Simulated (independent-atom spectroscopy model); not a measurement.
Simulated survey. Each area is atoms × Dirac-Hartree-Slater cross section × dipole angular factor (unpolarised light) × TPP-2M mean free path, with flat transmission and tabulated elemental binding energies, so there are no chemical shifts. The TPP-2M gap parameter is set to 0, which shortens the paths if the solid is an insulator. At this photon energy non-dipole terms are ignored and TPP-2M is extrapolated. Listed are full shells bound by more than 14 eV, with kinetic energy above 150 eV and area above 1 % of the strongest (a doublet is listed only if both partners pass the cuts on binding and kinetic energy, and then whole if its stronger partner passes 1 %); Auger lines and the 2s levels of N, O and F are left out, and shallow levels are bands in real solids. Conditions: photon energy 9251.7 eV, 45° between source and analyser; density 6.226 g/cm³.

Question: Every element of the compound shows at least one peak. Which elements are present, and in what ratio?

```tsv
binding energy (eV)	relative intensity
43.2	3.2
46.3	1.9
75.0	3.5
280.0	3.5
284.2	2.5
378.6	1.8
461.5	20.4
483.3	11.7
532.0	6.1
586.1	18.3
2838.0	100.0
2967.0	56.9
3224.0	72.8
3608.4	17.3
```

In this model the signal per atom, relative to the largest, is 1.00 for the peak at 2838.0, 0.692 for the peak at 3608.4, 0.0307 for the peak at 532.0.

Answer: KRu₄O₈. Assignments: 43.2 Ru 4p3/2, 46.3 Ru 4p1/2, 75.0 Ru 4s, 280.0 Ru 3d5/2, 284.2 Ru 3d3/2, 378.6 K 2s, 461.5 Ru 3p3/2, 483.3 Ru 3p1/2, 532.0 O 1s, 586.1 Ru 3s, 2838.0 Ru 2p3/2, 2967.0 Ru 2p1/2, 3224.0 Ru 2s, 3608.4 K 1s. Intensity over signal per atom gives Ru 100.0/1.00 ≈ 100, K 17.3/0.692 ≈ 25, O 6.1/0.0307 ≈ 200, in the ratio 4 : 1 : 8.
